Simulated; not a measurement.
In DFT-PBE+D3(BJ) with PAW potentials, Te2W in the hexagonal phase (P6_3/mmc; Te on 4f, W on 2d) relaxes to a = 3.500 Å, c = 13.741 Å. Te has 3 nearest neighbours from 2.72 Å (trigonal pyramidal); W has 6 nearest neighbours from 2.72 Å (trigonal prismatic). Against the elements it lies at -0.068 eV/atom, with no fitted shifts.

The Kohn–Sham gap is 0.69 eV (indirect). The valence maximum lies at K and the conduction minimum on the K–Γ line, 42 % of the way from K (6 equivalent valleys). The screened hybrid HSE06 puts the gap at 1.04 eV. Gap from PBE+D3(BJ) with spin–orbit coupling: 0.55 eV. The electron mass is 0.33, 0.36, 0.50 mₑ (principal values). The hole mass is 0.41, 0.41, 0.48 mₑ (principal values).

Without the LO–TO term the highest mode at Γ lies at 244 cm^-1. Bader charges are Te -0.32, W +0.64 e.

The workflow started from a Materials Project entry (that database holds measured and hypothetical structures alike); the Crystallography Open Database copy checked does not list it. COD files the formula under space group No. 31, so this cell is another polymorph or a model. Whether it is the stable phase at ambient conditions was not checked. The cell was relaxed with PBE+D3(BJ) under the symmetry of its start; of distortions, only those at the zone centre were tested. No spin polarisation was allowed. The references are the lowest solids computed at this level, not always the standard phases. Spin–orbit coupling is left out wherever it is not named.

Potentials: the later of the program's two PAW sets.
